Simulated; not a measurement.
## Ge2W under compression: one row to predict

The cell was found by a structure search, and a cell as deposited in COD relaxes into it.

All numbers below come from DFT PBE, scalar-relativistic, plane waves, PAW. The final run on the 3-atom cell used 420 eV, a Γ-centred 14×14×14 mesh, 0.10 eV smearing and no spin polarisation.

```
Ge W
1.0
    -1.67171    1.67171    4.14372
     1.67171   -1.67171    4.14372
     1.67171    1.67171   -4.14372
Ge W
2 1
Cartesian
  0.0000 0.0000 5.4898
  0.0000 0.0000 2.7976
  0.0000 0.0000 0.0000
```

The cell was set to several volumes, with shape and atoms relaxed at each where symmetry leaves them free. Pressure is positive in compression, and energies count from the lowest row. No row has a gap on its mesh.

| row | V (Å³/atom) | P (GPa) | ΔE (meV/atom) |
| --- | --- | --- | --- |
| 1 | 13.587 | 29.82 | 152.5 |
| 2 | 14.050 | 20.35 | 80.5 |
| 3 | 14.514 | ? | ? |
| 4 | 14.977 | 5.65 | 7.9 |
| 5 | 15.440 | 0.00 | 0.0 |
| 6 | 15.903 | -4.75 | 7.1 |
| 7 | 16.366 | -8.72 | 26.8 |
| 8 | 16.984 | -13.01 | 69.1 |

Question: Find B = −V·ΔP/ΔV from rows 4 and 6 and from rows 1 and 2, and from the two its slope B′ and its value B0 at zero pressure.

Answer: Rows 4 and 6 give −(14.977 + 15.903)/2 × (-4.75 − (5.65))/(15.903 − 14.977) = 173.4 GPa at a mean pressure of 0.45 GPa. Rows 1 and 2 give −(13.587 + 14.050)/2 × (20.35 − (29.82))/(14.050 − 13.587) = 282.6 GPa at a mean pressure of 25.09 GPa. So B′ = (282.6 − 173.4)/(25.09 − (0.45)) = 4.43 and B0 = 173.4 − 4.43 × (0.45) = 171.4 GPa. A third-order Birch–Murnaghan fit to all the energies gives B0 = 172.0 GPa and B′ = 4.8.

Question: Estimate the pressure and energy of row 3.

Answer: From row 5, V0 = 15.440 × (1 + (0.00)/171.4) = 15.440 Å³/atom. Murnaghan's form P = (B0/B′)·[(V0/V)^B′ − 1] gives (171.4/4.43) × [(15.440/14.514)^4.43 − 1] = 12.20 GPa; the computed pressure is 12.37 GPa, so the estimate is off by -0.17 GPa. The work of compression from row 4, with the mean of the two pressures, gives ΔE = 7.9 + (12.20 + 5.65)/2 × (14.977 − 14.514)/160.2 × 1000 = 33.7 meV/atom (1 eV/Å³ = 160.2 GPa); the computed value is 33.6 meV/atom.

These runs have no spin–orbit coupling, which can matter for W. All volumes keep the k mesh of the relaxed cell. A later test with randomly moved atoms came back to the same energy, though modes that don't fit the test's cell weren't probed.

Wall time of the runs with 3 atoms in the input, where recorded: PBE fixed-volume relaxation (7 runs), 49 to 68 s each; PBE cell relaxation (4 runs), 53 to 59 s each. They ran on one thread of Arm Neoverse V1. Launch command: `dft run input.yaml --threads 1 --pin off --max-ram 2560MiB --backend cpu --events-out ev --progress --plain --runs-dir out`. The times give a sense of scale, and aren't a controlled comparison. The hosts were shared, and the program was a development build.
